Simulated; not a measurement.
**NiAs-type AcAs**

Computed with an electronic-structure code (plane waves, PAW, 600 eV cutoff): PBE, scalar-relativistic, no spin polarisation, Γ-centred 10×10×6 mesh, 0.05 eV Gaussian smearing. The datasets are the program's generated set soft_2.

```cif
data_structure
_symmetry_space_group_name_H-M 'P 1'
_symmetry_Int_Tables_number 1
_cell_length_a 4.4755
_cell_length_b 4.4755
_cell_length_c 7.8709
_cell_angle_alpha 90.000
_cell_angle_beta 90.000
_cell_angle_gamma 120.000
_cell_volume 136.54
loop_
_atom_site_label
_atom_site_type_symbol
_atom_site_fract_x
_atom_site_fract_y
_atom_site_fract_z
_atom_site_occupancy
Ac1 Ac 0.00000 0.00000 0.00000 1
Ac2 Ac 0.00000 0.00000 0.50000 1
As1 As 0.33333 0.66667 0.25000 1
As2 As 0.66667 0.33333 0.75000 1
```

The structure was built from a prototype; whether the compound forms in it isn't claimed.

The cell above was scaled in volume, and shape and atoms were relaxed at each volume within its symmetry. Energies are counted from the cell above.

The cell is relaxed to zero pressure at this level.

| V (Å³/atom) | ΔE (meV/atom) | P (GPa) | gap on the mesh (eV) |
| --- | --- | --- | --- |
| 32.26 | 19.5 | 3.5 | metal |
| 32.77 | 10.1 | 2.4 | 0.02 |
| 33.45 | 2.4 | 1.2 | 0.05 |
| 34.13 | 0.0 | 0.0 | 0.08 |
| 34.82 | 2.3 | -1.0 | 0.10 |
| 35.50 | 8.8 | -2.0 | 0.13 |
| 36.52 | 25.6 | -3.2 | 0.16 |
| 37.55 | 49.8 | -4.3 | 0.19 |

Question: What do the points give for the equilibrium volume, the bulk modulus and its pressure derivative (third-order Birch–Murnaghan)?

Answer: V0 = 34.13 Å³/atom, B0 = 55 GPa, B0′ = 4.1.

B0·V0 = 55.0 GPa × 34.13 Å³ = 11.72 eV/atom sets the scale: near the minimum ΔE ≈ ½ B0 V0 x², with x = V/V0 − 1, and a pressure of 0.6 GPa squeezes the volume by about 1 %. At the ends of the curve: x = −5.5 % predicts 17.7 meV/atom and the run gives 19.5; x = +10.0 % predicts 58.6 meV/atom and the run gives 49.8. The lopsidedness is anharmonic: atoms resist being pushed together more than being pulled apart.

These numbers lack spin–orbit coupling.

Wall time of the runs with 4 atoms in the input, where recorded: PBE fixed-volume relaxation (7 runs), 18 to 42 s each; PBE single point, 46 s. They ran on 2 threads of Intel Xeon 6975P-C (Granite Rapids). Launch command: `dft run input.yaml --threads 2 --pin off --max-ram 3072MiB --backend cpu --events-out ev --progress --plain --runs-dir out`. This isn't a like-for-like benchmark. The hosts were shared with other jobs. The program was a development build.
